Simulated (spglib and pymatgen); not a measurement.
```cif
data_H4Ti2
_chemical_formula_sum 'Ti2 H4'
_space_group_name_H-M_alt 'I4/mmm'
_space_group_IT_number 139
_space_group_name_Hall '-I 4 2'
_cell_length_a 3.20193
_cell_length_b 3.20193
_cell_length_c 4.16783
_cell_angle_alpha 90.000
_cell_angle_beta 90.000
_cell_angle_gamma 90.000
loop_
_atom_site_label
_atom_site_type_symbol
_atom_site_symmetry_multiplicity
_atom_site_Wyckoff_symbol
_atom_site_fract_x
_atom_site_fract_y
_atom_site_fract_z
_atom_site_occupancy
Ti1 Ti 2 a 0.00000 0.00000 0.00000 1
H1 H 4 d 0.00000 0.50000 0.25000 1
```

Question: Describe the stacking of atomic layers parallel to (100) and the surface mesh of an ideal cut.

Answer: Surface mesh 3.202 Å × 4.168 Å, angle 90.0°, area 13.35 Å². The stacking repeats (up to a lateral shift) every 1.601 Å. Layers (atoms within 0.1 Å grouped), per mesh:

| layer | height (Å) | atoms | gap to next (Å) |
|---|---|---|---|
| 1 | 0.00 | H2 Ti | 1.60 |

The structure is the DFT-relaxed one (GGA, GGA+U or r2SCAN) of Materials Project entry mp-24726. By spglib and pymatgen, symprec 0.01 Å.
